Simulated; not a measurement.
## YZrO3: forces and stress of a distorted cell

This is YZrO3 placed on the sites of the cubic perovskite structure (a generated, not necessarily known, phase), then sheared and rattled, one atom being moved towards a neighbour.

All-electron LAPW; functional PBE; scalar-relativistic, point nucleus. Brillouin zone: 2×2×2 (half-step shift), Fermi–Dirac smearing of 0.15 eV; a denser mesh would shift the values. For a metal, stress, forces and moments on so few k-points can be far from the converged ones. No spin polarisation. The cell's electron count is odd, so a run with spin could end lower.

```
CELL_PARAMETERS angstrom
4.24916 -0.11217 0.04708
-0.11217 4.14739 0.04787
0.04708 0.04787 3.99878
ATOMIC_POSITIONS crystal
Zr 0.52214 0.46597 0.47582
Y 0.02754 0.95832 0.00134
O 0.01775 0.47044 0.49021
O 0.52836 0.96336 0.49343
O 0.53073 0.46808 0.00766
```

```tsv
atom	Fx (eV/Å)	Fy (eV/Å)	Fz (eV/Å)
Zr1	0.016	-0.093	3.184
Y2	-0.229	-0.156	0.097
O3	0.437	0.114	-0.101
O4	-0.078	0.150	-0.050
O5	-0.146	-0.015	-3.130
```

Stress xx yy zz yz xz xy in GPa, positive in compression: -4.41 0.45 12.52 0.69 0.51 -0.53.

```
All-electron E − TS, for this scheme : -196200.120 eV
Pressure                             : 2.85 GPa
Largest force                        : 3.185 eV/Å
```

# YZrO₃: forces and stress of a distorted cell

This is model YZrO₃ in the cubic perovskite structure, strained and with atoms displaced, expanded.

Method as above, mesh 2×2×2 with shift 0.5, 0.5, 0.5. The run is spin-unpolarised. The cell's electron count is odd, so a run with spin could end lower.

```
Zr Y O
1.0
     4.38788   -0.01423   -0.24072
    -0.01423    4.61072   -0.03981
    -0.24072   -0.03981    4.32621
Zr Y O
1 1 3
Direct
  0.96270 0.67192 0.49642
  0.50313 0.16739 0.00492
  0.45154 0.62865 0.54092
  0.95535 0.14648 0.49621
  0.98190 0.67067 0.01033
```

```json
{"atom": "Zr1", "Fx (eV/Å)": "0.363", "Fy (eV/Å)": "-0.396", "Fz (eV/Å)": "0.587"}
{"atom": "Y2", "Fx (eV/Å)": "0.299", "Fy (eV/Å)": "0.342", "Fz (eV/Å)": "-0.159"}
{"atom": "O3", "Fx (eV/Å)": "0.416", "Fy (eV/Å)": "0.068", "Fz (eV/Å)": "-0.189"}
{"atom": "O4", "Fx (eV/Å)": "-0.570", "Fy (eV/Å)": "-0.027", "Fz (eV/Å)": "-0.141"}
{"atom": "O5", "Fx (eV/Å)": "-0.508", "Fy (eV/Å)": "0.014", "Fz (eV/Å)": "-0.098"}
```

Stress tensor (GPa, compression positive):
```
-19.64  -0.25   1.44
 -0.25 -22.94   0.60
  1.44   0.60 -19.11
```

```yaml
All-electron_free_energy_E_−_TS_its_zero_hangs_on_the_relativistic_scheme_and_nucleus: -196198.947 eV
Pressure: -20.56 GPa
Largest_force: 0.796 eV/Å
```
